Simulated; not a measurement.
### Question
Each is relaxed and computed with r²SCAN in a plane-wave PAW code. Which is the only one with a gap?
(A) Nb2C, Pnma (Nb on 4c, Nb on 4c, C on 4c)
(B) LiCoAs, P4/nmm (Li on 2c, Co on 2a, As on 2c)
(C) CoAs, Pnma (Co on 4c, As on 4c)
(D) CoLi3Nb3O12Ti, P1 (Pearson symbol aP20)

### Answer
D, CoLi3Nb3O12Ti, P1 (Pearson symbol aP20). CoLi3Nb3O12Ti: gap 1.48 eV; LiCoAs: metal; Nb2C: metal; CoAs: metal. Spin orders computed, not proven ground states: CoLi3Nb3O12Ti, P1 (Pearson symbol aP20) ferromagnetic; CoAs, Pnma (Co on 4c, As on 4c) ferromagnetic. Typed or built starts, not in the databases checked: CoLi3Nb3O12Ti, P1 (Pearson symbol aP20). Standing as an ambient phase not checked: LiCoAs, P4/nmm (Li on 2c, Co on 2a, As on 2c); Nb2C, Pnma (Nb on 4c, Nb on 4c, C on 4c); CoAs, Pnma (Co on 4c, As on 4c). All cells were relaxed under the symmetry of their starts (and spin orders); stability against distortions was not tested throughout. Rows with no word on spin ran without spin polarisation. No Hubbard U is applied. Scalar-relativistic: spin–orbit coupling is off unless named, which matters more the heavier the elements.

Potentials: the later of the program's two PAW sets.
